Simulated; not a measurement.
Relaxed-ion elastic tensor of Mn4N in space group Pm-3m (No. 221; Mn on 1a, Mn on 3c, N on 1b) in GPa (Voigt order), PBEsol (plane waves, PAW); density 7.75 g/cm³, 10.01 Å³ per atom.

|  | 1 | 2 | 3 | 4 | 5 | 6 |
|---|---|---|---|---|---|---|
| 1 | 537 | 118 | 118 | 0.0 | 0.0 | 0.0 |
| 2 | 118 | 537 | 118 | 0.0 | 0.0 | 0.0 |
| 3 | 118 | 118 | 537 | 0.0 | 0.0 | 0.0 |
| 4 | 0.0 | 0.0 | 0.0 | 144 | 0.0 | 0.0 |
| 5 | 0.0 | 0.0 | 0.0 | 0.0 | 144 | 0.0 |
| 6 | 0.0 | 0.0 | 0.0 | 0.0 | 0.0 | 144 |

Question: Is the crystal mechanically stable?

Answer: Yes: the smallest eigenvalue of C is 144 GPa.

Question: Work out the Voigt, Reuss and Hill averages.

Answer: K_V = 258, K_R = 258, K_H = 258; G_V = 170, G_R = 164, G_H = 167 GPa.

Question: Give Young's modulus, Poisson's ratio, Pugh's ratio and the universal anisotropy index.

Answer: E = 9KG/(3K + G) = 412 GPa; ν = 0.23; K/G = 1.54 (brittle by the Pugh limit of 1.75); A_U = 5G_V/G_R + K_V/K_R − 6 = 0.17.

Question: Estimate the sound speeds and the Debye temperature.

Answer: v_l = √((K + 4G/3)/ρ) = 7870 m/s, v_t = √(G/ρ) = 4640 m/s, mean 5140 m/s; Θ = (h/k)(3n/4πV)^(1/3) v_m = 711 K.

The workflow started from a Materials Project entry (that database holds measured and hypothetical structures alike); the Crystallography Open Database copy checked does not list it. Its standing as an ambient phase is unchecked. Symmetry was held in the PBEsol relaxation, as lowered by the spin order; whether a distortion lowers the energy is not shown. Magnetic state: ferrimagnetic, chosen from 5 collinear starts compared on coarse meshes (ties went to the first, and starts can fall back to one state), not a proven ground state. The volume lies over 15 % below that of the usual cell of this phase: another minimum, or an error of the functional. No Hubbard U is applied. As this level gives no gap, shear constants depend on the k-mesh and smearing (Fermi–Dirac, 0.1 eV here). On the denser mesh and wider smearing of the elastic run this cell carries a stress of 0.4 GPa.

Potentials: the earlier of the program's two PAW sets. The files were generated under PBE; for other functionals the program regenerates the frozen cores, and for LDA and PBEsol the local potential too.
